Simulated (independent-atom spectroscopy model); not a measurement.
**Angle-resolved photoemission from 0.33 nm NbN on SiC**

Calculated: angle-resolved photoelectron peak ratio of a uniform film on a substrate, with effective attenuation lengths from TPP-2M inelastic mean free paths (nominal band gaps) corrected for elastic scattering by the single-scattering albedo, Dirac-Hartree-Slater cross sections, magic-angle geometry in the dipole approximation. Angles are from the surface normal. Film NbN (8.07 g/cm³) on SiC (3.21 g/cm³), photon energy 1253.6 eV, peaks Nb 3d5/2 (film) and C 1s (substrate).

Attenuation lengths: 1.40 nm for the film peak in the film, 1.30 nm for the substrate peak in the film and 1.93 nm in the substrate.

The ratio is R = R∞·[1 − exp(−d/(L_f cos θ))]/exp(−d/(L_s cos θ)), with L_f and L_s the first two lengths and R∞ = 3.393 the ratio of the bulk signals, which holds the third.

| emission angle (°) | film/substrate ratio |
| --- | --- |
| 0 | 0.921 |
| 10 | 0.937 |
| 20 | 0.989 |
| 30 | 1.09 |
| 40 | 1.25 |
| 45 | 1.38 |
| 50 | 1.55 |
| 55 | 1.78 |
